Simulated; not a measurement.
TlF built on the rocksalt prototype, relaxed with r2SCAN. It is cubic, Fm-3m (No. 225); a = 5.566 Å in the conventional setting, 21.55 Å³ an atom. Tl has 6 F at 2.78 Å; F has 6 Tl at 2.78 Å.

The axes x, y and z are those of this cell:
```
CELL_PARAMETERS angstrom
0.00000 2.78297 2.78297
2.78297 0.00000 2.78297
2.78297 2.78297 0.00000
ATOMIC_POSITIONS crystal
Tl 0.00000 0.00000 0.00000
F 0.50000 0.50000 0.50000
```

Unstrained: PBE gives a direct gap of 2.037 eV at L. r2SCAN gives a direct gap of 2.377 eV at L. HSE06 gives a direct gap of 2.982 eV at L. Meshes: PBE 8×8×8, r2SCAN 8×8×8, HSE06 6×6×6. Strains are changes of length per length, and xy shears are angles. After each strain the atoms were relaxed again with r2SCAN within the symmetry that the strain leaves, so tilts or polar shifts that break it weren't tested; points keep the names that they have in the unstrained zone. Note: simulated data, non-magnetic, for a generated structure that need not be the stable one.

Q: For epitaxial -0.33 % in the xy plane, how far does the free direction move, and what happens to the gap?

A: The normal strain at zero normal stress is +0.26 %, 0.80 of the in-plane strain with the sign turned. PBE: the gap goes from 2.037 to 2.023 eV (-0.014 eV). r2SCAN: the gap goes from 2.377 to 2.363 eV (-0.014 eV). HSE06: the gap goes from 2.982 to 2.965 eV (-0.017 eV).

Q: Estimate what xy shear, engineering strain (angle) +4.56 % does to the gap.

A: PBE: the gap goes from 2.037 to 1.967 eV (-0.070 eV). r2SCAN: the gap goes from 2.377 to 2.303 eV (-0.074 eV). HSE06: the gap goes from 2.982 to 2.889 eV (-0.093 eV). The r2SCAN energy rises by 0.8 meV an atom.

Q: Estimate what uniaxial -4.95 % along [111], other directions held does to the gap.

A: PBE: the gap goes from 2.037 to 1.704 eV (-0.333 eV). r2SCAN: the gap goes from 2.377 to 2.034 eV (-0.343 eV). HSE06: the gap goes from 2.982 to 2.558 eV (-0.424 eV). The r2SCAN energy rises by 7.9 meV an atom.

Spin-orbit coupling is left out; in compounds of Pb, Bi, Tl or Hg it can lower a gap by up to about 1 eV, split its edges or invert the bands.

The meshes of the hybrids are coarse, so their gaps aren't converged to the digits shown.

Wall time of the runs with 2 atoms in the input: PBE single point (4 runs), 0.54 to 1.1 s each; r2SCAN single point (4 runs), 1.2 to 2.5 s each; HSE06 single point (4 runs), 24 to 33 s each. They ran on 4 threads of Arm Neoverse V1 (where recorded). The times give a sense of scale, and aren't a controlled comparison. Some hosts were shared with other jobs. The program was a development build.
